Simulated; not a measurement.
**How the vibrations of Ti$_{2}$Co change with volume**

These are results of DFT LDA, scalar-relativistic, plane waves, PAW, not measurements. Settings: 420 eV plane-wave cutoff, Γ-centred 10×10×10 mesh, Gaussian smearing of 0.20 eV. Collinear spin, site moments 0.0, 0.0, 0.0, 0.0, 0.5, 0.5 μB. Phonons by linear response, acoustic sum rule imposed.

The cell, relaxed at this level:
```yaml
crystal:
  lattice:
    - [0.00000, 3.43425, 3.43425]
    - [3.43425, 0.00000, 3.43425]
    - [3.43425, 3.43425, 0.00000]
  atoms:
    - { symbol: Ti, position: [0.12500, 0.12500, 0.12500] }
    - { symbol: Ti, position: [0.62500, 0.12500, 0.12500] }
    - { symbol: Ti, position: [0.12500, 0.12500, 0.62500] }
    - { symbol: Ti, position: [0.12500, 0.62500, 0.12500] }
    - { symbol: Co, position: [0.50000, 0.50000, 0.50000] }
    - { symbol: Co, position: [0.75000, 0.75000, 0.75000] }
```

In a metal, frequencies depend on the k mesh and the smearing, soft modes most.

Cells at 0.98 and 1.02 times the equilibrium volume were relaxed in shape and atoms as far as symmetry leaves them free; γ = −d ln ν / d ln V, modes matched by rank.

Q: Give the optical frequencies at Γ (cm⁻¹) at the three volumes and the mode Grüneisen parameters.

A:
```tsv
0.98 V	V	1.02 V	γ	degeneracy
153i	151i	149i	–	3
118i	120i	121i	–	2
137	127	118	3.70	3
154	146	137	2.97	3
246	246	245	0.13	3
481	468	456	1.36	1
```

i marks imaginary modes: the cell is unstable against these displacements at all three volumes, and γ isn't given for them.

Q: What pressures hold the two strained cells, and what bulk modulus follows?

A: 2.82 GPa at 0.98 V and -2.53 GPa at 1.02 V, so B = −dP/d ln V ≈ 134 GPa.

Wall times, where recorded: LDA single point (2 runs, 6 atoms), 18 to 22 s each; LDA cell relaxation (6 atoms), 1.9 min; LDA phonon run (3 runs), 8.9 to 25 min each. They ran on 2 threads of AMD EPYC 7R43 (Zen 3) or virtual AMD Turin (Zen 5). Launch command: `dft run input.yaml --threads 2 --pin off --max-ram 6144MiB --backend cpu --events-out ev --progress --plain --runs-dir out`. Each time covers all that its run computed. The hosts were shared, so the times are rough. The program was a development build.
